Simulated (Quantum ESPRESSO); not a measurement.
KNaMg$_{2}$F$_{6}$ (changed cell): field gradients at the nuclei

```yaml
crystal:
  lattice:
    - [4.04766, 0.00000, 0.00000]
    - [0.00000, 4.04766, 0.00000]
    - [0.00000, 0.00000, 7.83497]
  atoms:
    - { symbol: K, position: [0.50000, 0.50000, 0.50000] }
    - { symbol: Na, position: [0.50000, 0.50000, 0.00000] }
    - { symbol: Mg, position: [0.00000, 0.00000, 0.24694] }
    - { symbol: Mg, position: [0.00000, 0.00000, 0.75306] }
    - { symbol: F, position: [0.50000, 0.00000, 0.24301] }
    - { symbol: F, position: [0.50000, 0.00000, 0.75699] }
    - { symbol: F, position: [0.00000, 0.50000, 0.24301] }
    - { symbol: F, position: [0.00000, 0.50000, 0.75699] }
    - { symbol: F, position: [0.00000, 0.00000, 0.00000] }
    - { symbol: F, position: [0.00000, 0.00000, 0.50000] }
```
The cell was made here from a computed Materials Project entry: strained by -2 % along the unique axis and by +1 % across it, atoms relaxed (PBE without dispersion, pw.x of a modified build of Quantum ESPRESSO, symmetry kept). The parent is KNaMg2F6 in P4/mmm; whether this form has been observed was not checked. Stability against distortions was not tested.

Principal values are ordered |Vxx| ≤ |Vyy| ≤ |Vzz|, η = (Vxx − Vyy)/Vzz, and C_Q = eQVzz/h is given by its size. Cores are frozen. Against all-electron runs on small test molecules, this scheme's |Vzz| missed by −6 to +4 % (−29 % in KF) on F. Mg had no test against all-electron runs.

Quadrupole moments taken as inputs (sizes, barn, from the tables of PySCF and pymatgen): ³⁹K 0.0585, ²³Na 0.104, ²⁵Mg 0.199.

Task: What do the calculations give at each independent site (field gradients by a PBE PAW density (pw.x of Quantum ESPRESSO, JTH datasets) with the all-electron reconstruction of Petrilli and co-workers, 30 Ha, k-mesh 6×6×3 through Γ)?

Result: 
```tsv
site	site symmetry	Vzz (a.u.)	η_Q	∣C_Q∣ (MHz)
K (atom 1)	4/mmm	under 0.02	–	under 0.27 (³⁹K)
Na (atom 2)	4/mmm	under 0.02	–	under 0.49 (²³Na)
Mg (atoms 3, 4)	4mm	-0.089	0.00	4.16 (²⁵Mg)
F1 (atoms 5, 6, 7, 8)	2mm	0.430	0.13	–
F2 (atom 9)	4/mmm	0.377	0.00	–
F3 (atom 10)	4/mmm	0.466	0.00	–
```
